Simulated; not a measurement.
SnSe2:
```
SnSe2
1.0
   -2.81059     2.81059     5.57927
    2.81059    -2.81059     5.57927
    2.81059     2.81059    -5.57927
Sn Se
2 4
Direct
  0.50000   0.50000   0.00000
  0.25000   0.75000   0.50000
  0.27356   0.27356   0.00000
  0.02356   0.52356   0.50000
  0.47644   0.97644   0.50000
  0.72644   0.72644   0.00000
```

Relaxed with HSE06. Special points in fractions of this cell's reciprocal vectors: Γ (0.000, 0.000, 0.000); X (0.000, 0.000, 0.500); P (0.250, 0.250, 0.250); N (0.000, 0.500, 0.000); M (0.500, 0.500, -0.500); S (0.313, 0.687, -0.313); S0 (-0.313, 0.313, 0.313); R (-0.127, 0.127, 0.500); G (0.500, 0.500, -0.127).

Task: List the band energies nearest the valence-band maximum at these points for the unnamed program at the HSE06 level (PAW).

Result: In eV from the valence-band maximum; about four levels below and three above (degenerate sets whole), none deeper than 8.9 eV; points with the same levels are listed once.

```json
[
 {"k": "Γ", "below": "-0.92 -0.92 -0.22 -0.22", "above": "1.02 2.06 5.89"},
 {"k": "X", "below": "-0.61 -0.61 -0.19 -0.19", "above": "2.55 2.55 3.25 3.25"},
 {"k": "P", "below": "-1.17 -1.17 -0.01 -0.01", "above": "2.68 2.68 3.16 3.16"},
 {"k": "N", "below": "-1.03 -0.99 -0.94 -0.70", "above": "2.19 2.36 3.55"},
 {"k": "M", "below": "-1.00 -1.00 -0.57 -0.57", "above": "1.15 1.15 6.25 6.25"},
 {"k": "S", "below": "-1.10 -0.81 -0.54 -0.47", "above": "1.49 2.23 3.25"},
 {"k": "R", "below": "-0.66 -0.66 -0.16 -0.16", "above": "2.41 2.41 3.12 3.12"}
]
```

Space group I4_1/amd (anatase). The cell is a constructed one: a structure type filled with these elements; neither database checked (COD, Materials Project) lists it. COD files the formula under space group No. 164, 217, so this cell is another polymorph or a model. Whether it is the stable phase at ambient conditions was not checked. The HSE06 relaxation kept the symmetry of its start; whether a distortion lowers the energy is not shown. The hybrid was solved on a coarse mesh, the path and, where they were found, the r²SCAN edge points; its band edges are the extreme levels among these. Scalar-relativistic: spin–orbit coupling is off unless named, which matters more the heavier the elements.

Potentials: the later of the program's two PAW sets.
